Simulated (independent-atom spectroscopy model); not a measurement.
Computed as the mass-weighted sum of elemental attenuation coefficients from the Elam tables. Densities come from database cells, mostly DFT-relaxed, and some compounds are hypothetical. Photon energy 8.048 keV.

Q: Order these materials by μ/ρ (cm²/g), smallest first.
A. NaTi₈O₁₆ (3.679 g/cm³)
B. HfSn₂ (10.352 g/cm³)
C. Pr₂Tl (8.477 g/cm³)
D. Li₃TiCu₄O₈ (4.82 g/cm³)
E. CeCuSb₂ (7.654 g/cm³)

A: D (53.58), A (120.8), B (206.9), E (263.5), C (316.8).
